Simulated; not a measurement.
**From formation energies to a reaction energy: Cd2Se3S**

These are results of DFT PBE, scalar-relativistic, plane waves, PAW, not measurements. All cells share a 420 eV cutoff and Γ-centred k meshes spaced at most about 0.3 Å⁻¹ (about 0.25 or finer for metals, 2π included). No spin polarisation.

Energies over the elements count from the elements' standard structures at the same level, with no fitted energy shifts.

These are static total energies at zero pressure. The reference forms of S and Se are held partly by dispersion forces, which this level lacks.

A trial structure of Cd2Se3S (reached from: CsCu3O2 type (P-3m1); relaxed: space group P-3m1 (No. 164), a = 5.272 Å, c = 6.235 Å) has a formation energy of 0.162 eV/atom. It holds Se–Se nets (shortest 2.64 Å). At its composition the lowest mixture among the elements and 6 reference phases computed alike (others may be missing) consists of these:

```
       phase             source  ΔE_f (eV/atom)
  Se (solid)            element           0.000
CdS (P6_3mc)                COD          -0.660
CdSe (F-43m)  Materials Project          -0.633
```

Question: Write the balanced decomposition and find its energy per atom, per formula unit and per mole of formula units.

Answer: Balancing Cd, Se and S gives Cd2Se3S → 2 Se + CdS + CdSe. The left side holds 6 atoms, and the products take 2/6 (Se), 2/6 (CdS) and 2/6 (CdSe) of them. The mixture therefore lies at 2/6 × (0.000) + 2/6 × (-0.660) + 2/6 × (-0.633) = -0.431 eV/atom. The reaction energy is -0.431 − (0.162) = -0.593 eV/atom. Times 6 atoms that is -3.558 eV per Cd2Se3S, and times 96.485 it is -343 kJ per mole of Cd2Se3S. Decomposition is downhill, so the trial structure is unstable against this mixture.
